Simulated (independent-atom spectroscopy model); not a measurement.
## Angle-resolved photoemission from 6.3 nm TaN on InP

Model calculation of the angle-resolved photoelectron peak ratio of a uniform film on a substrate, with effective attenuation lengths from TPP-2M inelastic mean free paths (nominal band gaps) corrected for elastic scattering by the single-scattering albedo, Dirac-Hartree-Slater cross sections, magic-angle geometry in the dipole approximation. Angles are from the surface normal. Film TaN (13.12 g/cm³) on InP (4.81 g/cm³), photon energy 9251.7 eV, peaks Ta 3p3/2 (film) and In 2p3/2 (substrate).

Attenuation lengths: 6.41 nm for the film peak in the film, 5.14 nm for the substrate peak in the film and 8.48 nm in the substrate.

The ratio is R = R∞·[1 − exp(−d/(L_f cos θ))]/exp(−d/(L_s cos θ)), with L_f and L_s the first two lengths and R∞ = 1.178 the ratio of the bulk signals, which holds the third.

```
emission angle (°)  film/substrate ratio
                 0                  2.51
                10                  2.58
                20                  2.82
                30                  3.29
                40                  4.22
                45                  5.01
                50                  6.21
                55                  8.18
```
